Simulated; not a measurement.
## How far is this Sc3S5 from the hull?

All numbers below come from DFT PBE, scalar-relativistic, plane waves, PAW. All cells share a 420 eV cutoff and Γ-centred k meshes spaced about 0.3 Å⁻¹ or finer (0.25 for metals, 2π included). No spin polarisation.

Formation energies are uncorrected and refer to the elements' standard structures at the same level.

Temperature and zero-point effects are left out. The reference form of S is held partly by dispersion forces, which this level lacks.

The competitors are the elements and 2 reference phases of this chemical system (from databases or known types: Sc2S3, ScS), relaxed at the same level; other known phases may be missing.

The candidate was reached from: a cell proposed by chemical analogy.

```
CELL_PARAMETERS angstrom
2.56788 -6.31210 0.00000
2.56788 6.31210 0.00000
0.00000 0.00000 11.47576
ATOMIC_POSITIONS crystal
Sc 0.15515 0.84484 0.94063
Sc 0.15515 0.84484 0.55937
Sc 0.79658 0.20342 0.75000
Sc 0.84484 0.15515 0.05937
Sc 0.84484 0.15515 0.44062
Sc 0.20342 0.79658 0.25000
S 0.96605 0.03395 0.87265
S 0.68002 0.31998 0.93031
S 0.96605 0.03395 0.62735
S 0.68002 0.31998 0.56969
S 0.03395 0.96605 0.12735
S 0.31998 0.68002 0.06969
S 0.03395 0.96605 0.37265
S 0.31998 0.68002 0.43031
S 0.25952 0.74048 0.75000
S 0.74048 0.25952 0.25000
```

Question: Into what would it decompose?

Answer: Its formation energy is -1.675 eV/atom. The lowest competing mixture at this composition is this:

| phase | space group | source | share of atoms | ΔE_f (eV/atom) |
| --- | --- | --- | --- | --- |
| S | - | element | 0.0625 | -0.0011 |
| Sc2S3 | Fddd (No. 70) | Materials Project | 0.9375 | -1.936 |

The lowest database cell of S (-0.0011) lies slightly below the reference, hence the non-zero entry.

The mixture lies at -1.815 eV/atom, and the candidate lies 140 meV/atom above it. The candidate matches no cell in the subsets of the Crystallography Open Database and the Materials Project at hand. It is metastable at best. Phonons aren't part of this comparison.
